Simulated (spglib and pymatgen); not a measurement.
## ZnAu in Pm-3m

```cif
data_AuZn
_chemical_formula_sum 'Zn1 Au1'
_space_group_name_H-M_alt 'Pm-3m'
_space_group_IT_number 221
_space_group_name_Hall '-P 4 2 3'
_cell_length_a 3.15005
_cell_length_b 3.15005
_cell_length_c 3.15005
_cell_angle_alpha 90.000
_cell_angle_beta 90.000
_cell_angle_gamma 90.000
loop_
_atom_site_label
_atom_site_type_symbol
_atom_site_symmetry_multiplicity
_atom_site_Wyckoff_symbol
_atom_site_fract_x
_atom_site_fract_y
_atom_site_fract_z
_atom_site_occupancy
Zn1 Zn 1 b 0.50000 0.50000 0.50000 1
Au1 Au 1 a 0.00000 0.00000 0.00000 1
```

Task: Do the factor-group analysis of the Γ-point phonons.

Result: Point group m-3m, 2 atoms in the primitive cell, 6 modes. Γ = 2T1u. Acoustic: T1u. IR active: T1u. Raman active: none. Silent: none. (Labels as in phonopy's character tables, standard setting.)

Coordinates from mp-1684 of the Materials Project (computed, not measured). (spglib and pymatgen; tolerance 0.01 Å.)
